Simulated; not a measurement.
ThAs2 single point

The input, for the program (plane waves, PAW):

```yaml
crystal:
  lattice:
    - [4.09350241, 0.0, 0.0]
    - [0.0, 4.09350241, 0.0]
    - [0.0, 0.0, 8.59074478]
  atoms:
    - { symbol: As, position: [0.0, 0.0, 0.0] }
    - { symbol: As, position: [0.5, 0.5, 0.0] }
    - { symbol: As, position: [0.5, 0.0, 0.64] }
    - { symbol: As, position: [0.0, 0.5, 0.36] }
    - { symbol: Th, position: [0.5, 0.0, 0.28] }
    - { symbol: Th, position: [0.0, 0.5, 0.72] }
  symmetry: { tolerance: 0.0003 }
kpoints:
  mp_grid: { grid: [8, 8, 4], shift: [0, 0, 0] }
  band_path:
    path:
      - [0.0, 0.0, 0.0]
      - [0.0, 0.5, 0.0]
      - [0.5, 0.5, 0.0]
      - [0.0, 0.0, 0.0]
      - [0.0, 0.0, 0.5]
      - [0.0, 0.5, 0.5]
      - [0.5, 0.5, 0.5]
      - [0.0, 0.0, 0.5]
    npoints: 7
magnetization:
  spin_polarized: false
scf:
  occupations: { method: fermi_dirac, width: 0.0124 }
  lower_state_search: "off"
  max_iter: 200
hamiltonian:
  pseudopotentials: { kind: paw }
  xc: r2scan
basis:
  ecutwfc: 500
  fft_grid_basis: typed
output:
  forces: true
  stress: true
  eigenvalues: true
  bader: true
  populations: true
  elf: true
  write_potential: true
  volumetric_format: npy
  dos:
    e_range: [-12, 8]
    de: 0.05
    projected: { site_lists: { As: [As], Th: [Th] } }
checkpoint:
  read: saved_state
```

The run starts from an earlier solution of this cell. 

Output (shortened):

```
Pseudopotentials: kind: paw
Pseudopotential: As, paw, valence charge 15, recommended cutoff 500 eV (meta_gga), As.paw
Pseudopotential: Th, paw, valence charge 12, recommended cutoff 500 eV (meta_gga), Th.paw
Functional definition: r2SCAN
  exchange = r2scan_x(k0 = k0, k1 = k1, a1 = a1)
  correlation = r2scan_c
Crystal: 6 atoms, lattice volume = 143.953 Å³
Basis set: ecut = 500 eV, 3711 PW (Γ), exchange–correlation on 120×120×256 points (64 copies of the dense FFT grid, shifted against one another)
Bands: 51, of which v1, the nominal top of the filled ones, is band 42 counted from 1 (41 counted from 0)
Symmetry: 16 space group operations
Space group: P4/nmm (ITA 129), of the structure as read, at distance tolerance 1.6e-3 Å
k-points: 45 of 256
Initial density: read from a saved state, or passed on in memory by an earlier SCF of this step, an earlier step, the calling program or the single point that the run made first
Functional: x = r2scan, c = r2scan; τ floored in thin density (d = 2e-4 eV/Å³)
Free energy (F): -45954.6397 eV
Harris-Foulkes:  -45954.6397 eV  (|F-HF|=5.81e-9)
Internal energy: -45954.6384 eV  (E = F + TS)
E sigma→0 (E₀):  -45954.6391 eV
Entropy (-TS):   -0.0013 eV (-0.221 meV/atom)
Fermi energy:    12.6880 eV
--- Per-component energies (eV) ---
  E_band       = -849.7051
  E_kinetic    = 866.0882
  E_local      = -7477.8424  (includes V_loc(G=0)·N_el)
  E_nonlocal   = -2368.1198
  E_hartree    = 4014.2443
  E_xc         = -1045.8481
  E_vxc        = -731.8124  (∫ρ·V_xc dr)
  E_paw        = -31540.0488  (= ΣΔE_a)
  E_vpaw       = 796.7224  (= ΣTr[D̂ρ^β])
  E_aug_tail   =  0.0000  (compensation charges beyond the density's cutoff)
  E_vtau       = 36.7692  (kinetic-family band-sum trace: ∫τ·v_τ [+ j·A + Jᵃ·Aᵃ] dr)
  E_ewald      = -8397.5777
  E_core_change = -5.5340  (= ΣΔE_core)
  E_smearing   = -0.0013  (= −TS)
--- Forces (eV/Å), atoms counted from 1 ---
  atom   1  As     0.0000     0.0000     0.0000
  atom   2  As     0.0000     0.0000     0.0000
  atom   3  As     0.0000     0.0000    -0.2162
  atom   4  As     0.0000     0.0000     0.2162
  atom   5  Th     0.0000     0.0000     0.0224
  atom   6  Th     0.0000     0.0000    -0.0224
--- Stress (GPa, compression-positive) ---
        1.6119       0.0000       0.0000
        0.0000       1.6119       0.0000
        0.0000       0.0000      -0.0542
  P = ⅓ Tr σ = 1.0565 GPa (10.565 kbar)
--- Löwdin populations: 6 sites ---
  site symbol       q [e]
     0     As     15.0368
     1     As     15.0368
     2     As     15.2753
     3     As     15.2753
     4     Th     11.6212
     5     Th     11.6212
  spilling = 0.0016 (of n_electrons = 84.0000)
--- Bader charges: 6 sites ---
  site symbol  charge [e]  shift [e]
     0     As     -0.6165     0.0000
     1     As     -0.6165     0.0000
     2     As     -1.3406     0.0000
     3     As     -1.3406     0.0000
     4     Th      1.9571     0.0000
     5     Th      1.9571     0.0000
```

Origin: a database entry at a rescaled volume.

The run behind this (6 atoms in its input) took 62 s (wall time) on one thread (processor not recorded). The program was a development build.
